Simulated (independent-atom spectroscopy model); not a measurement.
**X-ray reflectivity of AlAs / Si / SiC**

Model calculation of the specular X-ray reflectivity by Parratt recursion with Névot-Croce roughness and Henke factors; no beam divergence or background; θ is the grazing angle of incidence, not 2θ. Photon energy 10000 eV; layers from the top.

```tsv
layer	density (g/cm³)	thickness (nm)	roughness of its top (nm)
AlAs	3.26	27.3	0.38
Si	2.17	2.97	0.98
SiC	3.21	substrate	0.9
```

```
θ (°)  log₁₀ R
 0.08    -0.01
 0.11    -0.01
 0.14    -0.02
 0.17    -0.03
  0.2    -0.15
 0.23    -0.75
 0.26    -1.74
 0.29    -1.36
 0.32    -1.80
 0.35    -2.49
 0.38    -1.99
 0.41    -2.14
 0.44    -2.94
 0.47    -2.72
  0.5    -2.47
 0.53    -2.79
 0.56    -3.52
 0.59    -3.04
 0.62    -2.92
 0.65    -3.30
 0.68    -3.78
 0.71    -3.38
 0.74    -3.34
 0.77    -3.71
  0.8    -3.97
 0.83    -3.71
 0.86    -3.72
 0.89    -4.02
 0.92    -4.16
 0.95    -4.01
 0.98    -4.07
 1.01    -4.29
 1.04    -4.34
 1.07    -4.29
  1.1    -4.38
 1.13    -4.52
 1.16    -4.54
 1.19    -4.55
 1.22    -4.65
 1.25    -4.74
 1.28    -4.74
 1.31    -4.79
 1.34    -4.90
 1.37    -4.95
  1.4    -4.95
 1.43    -5.01
 1.46    -5.12
 1.49    -5.16
 1.52    -5.17
 1.55    -5.23
```

The reflectivity stays below one half from 0.23° on. Away from its ends the grid shows 8 minima deeper than 0.02 in log₁₀ R, and log₁₀ R is -5.2 at 1.55°. Above the critical angle this step would barely resolve the fastest fringes.
